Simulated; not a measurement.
### Question
Name crystals whose computed values (the unnamed program at the r²SCAN level (PAW)) fall in these windows: B₀ by P(V) fit (GPa) 160 to 220; Θ_D (K) 470 to 630.

### Answer


| crystal | B₀ by P(V) fit (GPa) | Θ_D (K) |
|---|---|---|
| CoSi2, fluorite or antifluorite type | 196 | 565 |
| Ni, fcc (Cu type) | 216 | 517 |
| NiO, nearly rock salt | 217 | 612 |
| Si2Ni, fluorite or antifluorite type | 163 | 497 |
| SnO2, rutile | 201 | 547 |
Others may fit too.

Spin orders computed, not proven ground states: Ni, fcc (Cu type) ferromagnetic; NiO, nearly rock salt antiferromagnetic. Began spin-polarised and lost the moments: CoSi2, fluorite or antifluorite type; Si2Ni, fluorite or antifluorite type. All cells were relaxed under the symmetry of their starts (and spin orders); stability against distortions was not tested throughout. No Hubbard U is applied. Spin–orbit coupling is left out wherever it is not named.

Potentials: the later of the program's two PAW sets.
